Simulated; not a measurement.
The following input was run with an electronic-structure code.

```yaml
crystal:
  lattice:
    - [3.2152497437, 0.0, 0.0]
    - [-1.6076248719, 2.7844879576, 0.0]
    - [0.0, 0.0, 5.3498005497]
  atoms:
    - { symbol: Cd, position: [0.0, 0.0, 0.5] }
    - { symbol: Si, position: [0.66666667, 0.33333333, 0.0] }
basis:
  ecutwfc: 420
kpoints:
  mp_grid: { grid: [15, 15, 8] }
hamiltonian:
  xc: pbe
scf:
  occupations: { method: gaussian, width: 0.1 }
output:
  forces: true
  stress: true
  eigenvalues: true
  populations: true
```

Command:
```bash
dft run input.yaml --threads 1 --pin off --max-ram 1331MiB --backend cpu --events-out ev --progress --plain --runs-dir out
```

Level of theory: DFT PBE, scalar-relativistic, plane waves, PAW.

Abridged output:

```
Pseudopotentials: kind: paw
Pseudopotential: Cd, paw, valence charge 20, recommended cutoff 420 eV (normal)
Pseudopotential: Si, paw, valence charge 4, recommended cutoff 420 eV (normal)
Functional definition: PBE
Crystal: 2 atoms, lattice volume = 47.896 Å³
Basis set: ecut = 420 eV, 953 PW (Γ), exchange–correlation on 48×48×72 points (8 copies of the dense FFT grid, shifted against one another)
Bands: 16, of which v1, the nominal top of the filled ones, is band 12 counted from 1 (11 counted from 0)
Symmetry: 12 space group operations
Space group: P-6m2 (ITA 187), of the structure as read, at distance tolerance 3.6e-5 Å
k-points: 135 of 1800 (time reversal used)
Initial density: superposition of atomic densities (neutral atoms: chi_scale 0, normalization atom), corrected by the library's trained network
Initial wavefunctions: pseudopotential atomic-orbital guess
Functional: x = pbe(κ = 0.804, μ = 0.21951497), c = pbe(β = 0.06672455)
SCF iter   1: F=—  HF=-8889.032869 eV  |F-HF|=—  |Δ(HF+E_count)|=         —  Δρ=8.60e-4  dr2=8.00e-4  ethr=1.77e-3  ⟨swp⟩=5.3  Hψ=10743  notcnv=0
SCF iter   2: F=—  HF=-8889.033466 eV  |F-HF|=—  |Δ(HF+E_count)|=   5.96e-4  Δρ=5.49e-4  dr2=3.26e-4  ethr=3.34e-6  ⟨swp⟩=2.3  Hψ=4259  notcnv=0
SCF iter   3: F=—  HF=-8889.033529 eV  |F-HF|=—  |Δ(HF+E_count)|=   6.38e-5  Δρ=1.06e-4  dr2=9.69e-6  ethr=1.36e-6  ⟨swp⟩=2.0  Hψ=2419  notcnv=0
SCF iter   4: F=—  HF=-8889.033521 eV  |F-HF|=—  |Δ(HF+E_count)|=   8.78e-6  Δρ=4.29e-5  dr2=1.44e-6  ethr=4.04e-8  ⟨swp⟩=2.7  Hψ=3498  notcnv=0
SCF iter   5: F=-8889.033521 eV  HF=-8889.033521 eV  |F-HF|=3.37e-9  |Δ(HF+E_count)|=   1.33e-7  Δρ=1.35e-5  dr2=7.51e-8  ethr=6.00e-9  ⟨swp⟩=2.5  Hψ=3575  notcnv=0
SCF iter   6: F=-8889.033521 eV  HF=-8889.033521 eV  |F-HF|=2.99e-9  |Δ(HF+E_count)|=   2.90e-8  Δρ=4.11e-6  dr2=8.36e-9  ethr=3.13e-10  ⟨swp⟩=2.7  Hψ=8021  notcnv=0
SCF 1 converged in 6 iterations: F = -8889.033521 eV  dr2 = 8.36e-9
SCF converged after 6 iterations
Free energy (F): -8889.033521 eV
Harris-Foulkes:  -8889.033521 eV  (|F-HF|=2.99e-9)
Internal energy: -8889.028189 eV  (E = F + TS)
E sigma→0 (E₀):  -8889.030855 eV
Entropy (-TS):   -0.005332 eV (-2.666 meV/atom)
Fermi energy:    8.852223 eV
--- Per-component energies (eV) ---
  E_band       = -484.756660
  E_kinetic    = 538.261486
  E_local      = -4215.645895  (includes V_loc(G=0)·N_el)
  E_nonlocal   = 58.165415
  E_hartree    = 1970.084946
  E_xc         = -229.409240
  E_vxc        = -264.874281  (∫ρ·V_xc dr)
  E_paw        = -4594.307047  (= ΣΔE_a)
  E_vpaw       = -540.838044  (= ΣTr[D̂ρ^β])
  E_aug_tail   = 0.000021  (compensation charges beyond the density's cutoff)
  E_ewald      = -2416.177876
  E_smearing   = -0.005332  (= −TS)
--- Forces (eV/Å), atoms counted from 1 ---
  atom   1  Cd     0.00000000     0.00000000     0.00000000
  atom   2  Si     0.00000000     0.00000000     0.00000000
--- Stress (GPa, compression-positive) ---
       -8.335210       0.000000       0.000000
        0.000000      -8.335210       0.000000
        0.000000       0.000000      -6.657366
  P = ⅓ Tr σ = -7.7759 GPa (-77.759 kbar)
--- Band table (eV; the first three rows and the last of 135) ---
  k-point 0: bands = ["-93.8251", "-54.8783", "-54.8783", "-54.8614", "-1.0158", "-0.0786", "0.1360", "0.1360", "0.5411", "0.5411", "5.0643", "5.5244", "14.4494", "14.4494", "18.3798", "18.4101"]
  k-point 1: bands = ["-93.8251", "-54.8783", "-54.8783", "-54.8614", "-0.9540", "-0.0793", "0.1360", "0.1360", "0.5408", "0.5408", "4.0641", "6.7016", "14.4569", "14.4569", "17.2530", "18.8115"]
  k-point 2: bands = ["-93.8251", "-54.8783", "-54.8783", "-54.8614", "-0.7841", "-0.0823", "0.1363", "0.1363", "0.5398", "0.5398", "3.0770", "8.2326", "14.4749", "14.4749", "15.5303", "18.9679"]
  k-point 134: bands = ["-93.8238", "-54.8915", "-54.8915", "-54.8593", "0.0752", "0.1822", "0.2672", "0.2998", "0.4579", "4.0702", "6.7046", "7.2945", "8.2389", "9.1542", "10.1281", "15.0696"]
--- Löwdin populations: 2 sites ---
  site symbol q [e]
     0     Cd     19.1982
     1     Si      4.5106
  spilling = 0.012132 (of n_electrons = 24.000000)
```

The run converged.

The PBE single point behind this (2 atoms in its input) took 6.2 s of wall time on one thread (processor not recorded). The program was a development build.
